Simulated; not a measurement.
Given:

BN:
```cif
data_BN
_chemical_formula_sum 'N1 B1'
_space_group_name_H-M_alt 'P 1'
_space_group_IT_number 1
_cell_length_a 2.56309
_cell_length_b 2.56309
_cell_length_c 2.56309
_cell_angle_alpha 60.000
_cell_angle_beta 60.000
_cell_angle_gamma 60.000
loop_
_space_group_symop_operation_xyz
  'x, y, z'
loop_
_atom_site_label
_atom_site_type_symbol
_atom_site_fract_x
_atom_site_fract_y
_atom_site_fract_z
_atom_site_occupancy
N1 N 0.75000 0.75000 0.75000 1
B1 B 0.00000 0.00000 0.00000 1
```

This is the PBE-relaxed structure.

Question: All from the unnamed program at the PBE level (PAW), unless another level is named. Predict the Bader charges.

Answer: N -2.16, B +2.16 e.

Question: What about the static dielectric constant ε0 (ions relaxed, cell fixed)?

Answer: 6.97.

Question: Predict the Born charges (a third of the trace).

Answer: N -1.91, B +1.91 e.

Space group F-43m (zinc blende). The cell was relaxed with PBE under the symmetry of its start; phonons on a q-mesh show no instability.

Potentials: the later of the program's two PAW sets.
